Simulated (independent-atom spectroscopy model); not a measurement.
Model calculation of the refractive index n = 1 − δ + i β from Henke atomic scattering factors, independent atoms; the tables cover 30 eV to 30 keV.

The intended calculation: ErZn, density 8.95 g/cm³, photon energy 6930.3 eV.

Q: This was typed. What does the program do?

```yaml
formula: ErZn
density: 8.95   # g/cm3
photon_energy: 45000   # eV
```

A: It refuses the input: photon energy outside the tables. The typed 45000 eV is above 30 keV. The sound input gives δ = 3.021e-05 and β = 2.034e-06.
